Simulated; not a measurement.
The relaxed structure here is a generated cell of CuI: the first start was made by a random draw of sites in a space group, and the end was not matched to a known phase here, so it may be hypothetical. Known forms of CuI include space group No. 216.

One stationary structure of CuI. Space group P6/mmm (No. 191). Level of theory: PBE (plane waves to 420 eV, PAW, scalar-relativistic).

Space group P6/mmm (No. 191); a = 5.482 Å, b = 5.482 Å, c = 4.701 Å, α = 90.00°, β = 90.00°, γ = 120.00°

```
atom  site  symmetry       x       y       z
----  ----  --------  ------  ------  ------
Cu      2e       6mm  0.0000  0.0000  0.2500
I       2c      -6m2  0.3333  0.6667  0.0000
```

For CuI, the volume per atom comes out as 30.59 Å³. The band gap is zero (metallic). The density of states at the Fermi level comes out as about 0.90 states/eV/atom (0.05 eV Fermi–Dirac broadening, 10×10×10 k-mesh) and the shortest distances is Cu–Cu 2.35 Å; I–I 3.17 Å; Cu–I 3.38 Å. The k-mesh is 10×10×10.

Band energies at high-symmetry points (eV from the Fermi level; labels of this space group; no spin-orbit coupling), from −5 eV up to 5.0 eV:

| point | energies |
|---|---|
| Γ | -4.62 -4.62 -3.65 -3.24 -2.67 -2.67 -1.50 -1.50 -1.38 -1.30 -1.30 -1.28 -1.28 -0.89 -0.81 -0.81 -0.58 2.35 |
| M | -3.06 -2.43 -2.34 -2.22 -2.04 -1.87 -1.56 -1.26 -1.21 -1.12 -0.81 -0.80 -0.73 -0.04 0.35 3.18 3.31 3.89 4.97 |
| K | -3.27 -2.99 -2.99 -2.18 -2.18 -2.11 -2.11 -1.45 -1.45 -1.16 -1.16 -0.96 -0.80 -0.80 -0.55 0.63 3.09 3.94 3.94 4.50 |
| A | -4.52 -4.52 -4.34 -2.48 -2.48 -2.05 -1.91 -1.63 -1.63 -1.46 -1.46 -1.46 -1.19 -1.19 -0.73 -0.73 -0.53 0.65 4.61 4.61 |
| L | -4.57 -3.33 -2.83 -1.94 -1.91 -1.85 -1.70 -1.64 -1.58 -1.53 -1.42 -1.40 -1.31 -0.93 -0.45 0.38 0.97 3.41 |
| H | -3.01 -3.01 -2.89 -2.89 -1.97 -1.91 -1.60 -1.60 -1.50 -1.50 -1.32 -1.32 -1.18 -1.18 -1.05 0.30 0.68 4.92 4.92 |

No spin polarisation in the result.

The run could not lower the symmetry of its start; a shaken copy of this end point relaxes with PBE to P2₁ (No. 4), 0.98 eV/atom lower.
